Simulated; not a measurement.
# HfRu (Pm-3m), two-dimensional strain map

Level of theory: DFT PBEsol, scalar-relativistic, plane waves, PAW. Settings: plane waves to 420 eV, k-mesh 14×14×14 (Γ-centred), Gaussian smearing 0.15 eV. Spin–orbit coupling is left out, which can shift energies with elements as heavy as these. No spin polarisation. Energies are free energies at this smearing, counted from the undisturbed cell; pressure is positive in compression.

The starting cell (as given, not relaxed at this level; it stands at -3.1 GPa, and it needn't be the usual structure):

```
Hf Ru
1.0
     3.22500    0.00000    0.00000
     0.00000    3.22500    0.00000
     0.00000    0.00000    3.22500
Hf Ru
1 1
Direct
  0.00000 0.00000 0.00000
  0.50000 0.50000 0.50000
```

The cell is strained by p along both x and y and by q along z, fractional coordinates fixed. Points are written (p, q).

Energy above the undisturbed cell in meV/atom (a dash: not computed):

```
 p \ q  -0.080  -0.040  0.000  0.040  0.080
-0.080   713.6   481.8  342.7  271.6  256.0
-0.040   291.4   133.9   64.3   61.1  105.8
 0.000   123.7    21.3    0.0   42.0  130.9
 0.040   147.3    87.8  101.1  173.0  290.1
 0.080   309.3   284.5  324.8  417.4  551.5
```

Pressure in GPa:

| p \ q | -0.080 | -0.040 | 0.000 | 0.040 | 0.080 |
| --- | --- | --- | --- | --- | --- |
| -0.080 | 81.0 | 60.9 | 44.5 | 30.8 | 19.6 |
| -0.040 | 43.5 | 28.5 | 16.3 | 6.5 | -1.4 |
| 0.000 | 17.2 | 5.9 | -3.1 | -10.2 | -15.7 |
| 0.040 | -0.9 | -9.6 | -16.3 | -21.4 | -25.2 |
| 0.080 | -13.1 | -19.7 | -24.7 | -28.4 | -31.0 |

Time and hardware: 25 of the runs behind this (PBEsol single point; inputs of 2 atoms) took 2.9 to 20 s of wall time each (median 10 s), on one thread of Arm Neoverse V1 or virtual AMD Turin (Zen 5). Launch command: `dft run input.yaml --threads 1 --pin off --max-ram 2560MiB --backend cpu --events-out ev --progress --plain --runs-dir out`. The hosts were shared, and the program was a development build.
